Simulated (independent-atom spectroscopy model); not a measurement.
**Angle-resolved photoemission from 0.95 nm WSe₂ on SrTiO₃**

Model calculation of the angle-resolved photoelectron peak ratio of a uniform film on a substrate, with effective attenuation lengths from TPP-2M inelastic mean free paths (nominal band gaps) corrected for elastic scattering by the single-scattering albedo, Dirac-Hartree-Slater cross sections, magic-angle geometry in the dipole approximation. Angles are from the surface normal. Film WSe₂ (9.26 g/cm³) on SrTiO₃ (5.12 g/cm³), photon energy 5414.7 eV, peaks W 3d5/2 (film) and Ti 1s (substrate).

Attenuation lengths: 4.27 nm for the film peak in the film, 0.788 nm for the substrate peak in the film and 0.856 nm in the substrate.

The ratio is R = R∞·[1 − exp(−d/(L_f cos θ))]/exp(−d/(L_s cos θ)), with L_f and L_s the first two lengths and R∞ = 3.807 the ratio of the bulk signals, which holds the third.

```csv
emission angle (°),film/substrate ratio
0,2.54
10,2.62
20,2.90
30,3.47
40,4.63
45,5.65
50,7.26
55,10.0
```
